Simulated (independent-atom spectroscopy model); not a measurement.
Model calculation of the refractive index n = 1 − δ + i β from Henke atomic scattering factors, independent atoms; the tables cover 30 eV to 30 keV.

The intended calculation: LuTc₂, density 11.713 g/cm³, photon energy 8047.8 eV.

Task: This was typed. What does the program do?

```yaml
formula: Lu2Tc
density: 11.713   # g/cm3
photon_energy: 8047.8   # eV
```

Result: It runs and returns δ = 2.868e-05, β = 2.182e-06. The atom counts were typed in reverse order, Lu₂Tc for LuTc₂. The sound input gives δ = 3.025e-05 and β = 2.216e-06.
